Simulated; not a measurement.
The calculation used an electronic-structure code, DFT PBEsol, scalar-relativistic, plane waves, PAW.

Settings: cutoff 420 eV, Γ-centred mesh 9×9×4 on the computed 6-atom cell, Gaussian smearing of 0.10 eV; no spin polarisation.

```
CELL_PARAMETERS angstrom
4.63800 0.00000 0.00000
-2.31900 4.01663 0.00000
0.00000 0.00000 7.32432
ATOMIC_POSITIONS crystal
Li 0.66667 0.33333 0.35094
Li 0.33333 0.66667 0.64906
Li 0.00000 0.00000 0.50000
Y 0.00000 0.00000 0.00000
Bi 0.66667 0.33333 0.75259
Bi 0.32980 0.66531 0.23528
```

Problem. Is this geometry at equilibrium? Which atom feels the largest force?

Solution. It isn't. Atom 6 (Bi) feels (0.06, 0.02, 0.24) eV/Å, 0.245 eV/Å in size.

Problem. Give all forces and the stress.

Solution.
```tsv
atom	Fx	Fy	Fz
Li1	-0.027	-0.011	-0.062
Li2	-0.001	0.000	-0.009
Li3	-0.001	0.000	0.006
Y4	-0.023	-0.009	-0.153
Bi5	-0.007	-0.003	-0.018
Bi6	0.058	0.024	0.236
```
Stress (GPa, compression positive):
```
-1.05  0.01  0.03
 0.01 -1.06  0.01
 0.03  0.01 -1.62
```

Spin–orbit coupling is left out, which can shift energies with elements as heavy as these.

The PBEsol single point behind this (6 atoms in its input) took 90 s (wall time) on one thread (processor not recorded). Launch command: `dft run input.yaml --threads 1 --pin off --max-ram 1331MiB --backend cpu --events-out ev --progress --plain --runs-dir out`. The program was a development build.
